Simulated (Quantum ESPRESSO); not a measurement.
```xyz
8
Lattice="10.1408 0.0000 0.0000 -5.0704 8.7822 0.0000 0.0000 0.0000 3.6326" Properties=species:S:1:pos:R:3 pbc="T T T"
Lu     0.0000     5.8548     2.7244
Lu     5.0704     2.9274     0.9081
Br     0.0000     3.7864     0.9081
Br     5.0704     4.9958     2.7244
Br     6.8617     1.8932     2.7244
Br    -1.7913     6.8890     0.9081
Br     1.7912     6.8890     0.9081
Br     3.2791     1.8932     2.7244
```
The cell comes from the Materials Project (a computed structure). It is LuBr3 in P6₃/mmc; whether this form has been observed was not checked. Stability against distortions was not tested. Forces on the atoms reach 0.39 eV/Å at this level. The layers lie 3.8 Å apart; this gap hangs on dispersion, and neither it nor the stacking was checked against the measured crystal. The run has no spin polarisation.

A lattice sum over point charges, one formal value an element (Lu +3, Br -1), with no Sternheimer factor, costs far less than a self-consistent run. Taken along the main axis of each site's self-consistent tensor, it gives:

```tsv
site	V along that axis, point charges (a.u.)
Lu (atoms 1, 2)	0.021
Br (atoms 3, 4, 5, 6, 7, 8)	-0.031
```

Task: How do the values of the PAW reconstruction of the field gradient on a scalar-relativistic PBE ground state (a modified build of Quantum ESPRESSO, JTH datasets) compare?

Result: 
```csv
site,"Vzz, PAW (a.u.)",PAW over point charges
Lu,-1.834,-89
Br,-1.324,43
```
Along that axis the sign differs on Lu.  Cores are frozen. Against all-electron runs on small test molecules, this scheme's |Vzz| missed by −5 % on Br. Lu had no test against all-electron runs. Spin–orbit coupling is left out, a limit on Lu.
